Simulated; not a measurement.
Question: CdTe (rock salt, Fm-3m) is relaxed with PBEsol in a plane-wave PAW code. What lattice parameters of the conventional cell result?

Answer: a = 5.997 Å.

Question: Is it a metal or does it have a gap at this level?

Answer: No gap at this level.

This is a known high-pressure phase of the composition, computed here at zero pressure and temperature. The PBEsol relaxation kept the symmetry of its start; whether a distortion lowers the energy is not shown. Spin–orbit coupling is left out wherever it is not named.

Potentials: the later of the program's two PAW sets.
